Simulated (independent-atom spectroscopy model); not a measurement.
Ion backscattering of LaPrCr₂O₆

Material: LaPrCr₂O₆, density 6.484 g/cm³ (from a DFT-relaxed cell). Calculated for a thin film: kinematic factor at the mean atomic weight, Rutherford cross section in the laboratory frame with L'Ecuyer screening, area = atoms × cross section. Energy loss, isotope splitting and nuclear resonances are left out, resolution is ideal, and atoms about as light as the ion give no peak.

Conditions: 2.3 MeV ⁴He ions, scattering angle 160°.

```
energy (keV)  assignment  relative intensity  kinematic factor  cross section (b/sr)
         853           O                 9.9            0.3708                0.0590
        1705          Cr                33.0            0.7414                 0.592
        2057          La                93.4            0.8942                  3.35
        2060          Pr               100.0            0.8956                  3.58
```
